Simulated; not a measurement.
TaRu:
```yaml
crystal:
  lattice:
    - [3.17326, 0.00000, 0.00000]
    - [0.00000, 3.17326, 0.00000]
    - [0.00000, 0.00000, 3.17326]
  atoms:
    - { symbol: Ta, position: [0.50000, 0.50000, 0.50000] }
    - { symbol: Ru, position: [0.00000, 0.00000, 0.00000] }
```

Relaxed with PBE. Special points in fractions of this cell's reciprocal vectors: Γ (0.000, 0.000, 0.000); X (0.000, 0.500, 0.000); M (0.500, 0.500, 0.000); R (0.500, 0.500, 0.500).

Problem. List the band energies nearest the Fermi level at these points for DFT-PBE with PAW potentials.

Solution. In eV from the Fermi level; about four levels below and three above (degenerate sets whole), none deeper than 8.9 eV; points with the same levels are listed once.

```
k                          below                     above
-  -----------------------------  ------------------------
Γ  -5.93 -5.93 -2.40 -2.40 -2.40  0.98 0.98 4.04 4.04 4.04
X        -2.39 -1.42 -0.05 -0.05            0.79 2.28 4.38
M        -5.97 -4.10 -4.10 -0.38            0.07 0.50 0.50
R  -2.98 -2.98 -2.98 -0.30 -0.30            4.26 4.26 7.02
```

Space group Pm-3m (CsCl type). The workflow started from a Materials Project entry (that database holds measured and hypothetical structures alike); the Crystallography Open Database files this formula in space group No. 221, but the cells were not matched. Its standing as an ambient phase is unchecked. The PBE relaxation kept the symmetry of its start. At this level the phase is mechanically unstable. No spin polarisation was allowed. Scalar-relativistic: spin–orbit coupling is off unless named, which matters more the heavier the elements.

Potentials: the later of the program's two PAW sets.
